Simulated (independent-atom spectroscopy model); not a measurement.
X-ray reflectivity of CoSi₂ / HfN / ZnO / GaN

Simulated: specular X-ray reflectivity by Parratt recursion with Névot-Croce roughness and Henke factors; no beam divergence or background; θ is the grazing angle of incidence, not 2θ. Photon energy 8047.8 eV; layers from the top.

| layer | density (g/cm³) | thickness (nm) | roughness of its top (nm) |
| --- | --- | --- | --- |
| CoSi₂ | 4.74 | 5.14 | 0.15 |
| HfN | 11.78 | 55.1 | 0.58 |
| ZnO | 4.79 | 43.4 | 0.93 |
| GaN | 6.15 | substrate | 0.95 |

(θ (°), log₁₀ R): (0.060, -0.01), (0.070, -0.01), (0.080, -0.02), (0.090, -0.02), (0.100, -0.02), (0.110, -0.02), (0.120, -0.02), (0.130, -0.03), (0.140, -0.03), (0.150, -0.03), (0.160, -0.03), (0.170, -0.04), (0.180, -0.04), (0.190, -0.04), (0.200, -0.05), (0.210, -0.05), (0.220, -0.05), (0.230, -0.06), (0.240, -0.06), (0.250, -0.06), (0.260, -0.07), (0.270, -0.07), (0.280, -0.08), (0.290, -0.08), (0.300, -0.09), (0.310, -0.10), (0.320, -0.10), (0.330, -0.11), (0.340, -0.12), (0.350, -0.13), (0.360, -0.15), (0.370, -0.16), (0.380, -0.18), (0.390, -0.21), (0.400, -0.25), (0.410, -0.30), (0.420, -0.38), (0.430, -0.51), (0.440, -0.71), (0.450, -0.93), (0.460, -1.20), (0.470, -1.31), (0.480, -1.53), (0.490, -1.90), (0.500, -2.00), (0.510, -1.97), (0.520, -2.09), (0.530, -2.49), (0.540, -3.30), (0.550, -2.67)

The reflectivity stays below one half from 0.42° on. Away from its ends the grid shows 2 minima deeper than 0.02 in log₁₀ R, and log₁₀ R is -2.7 at 0.55°.
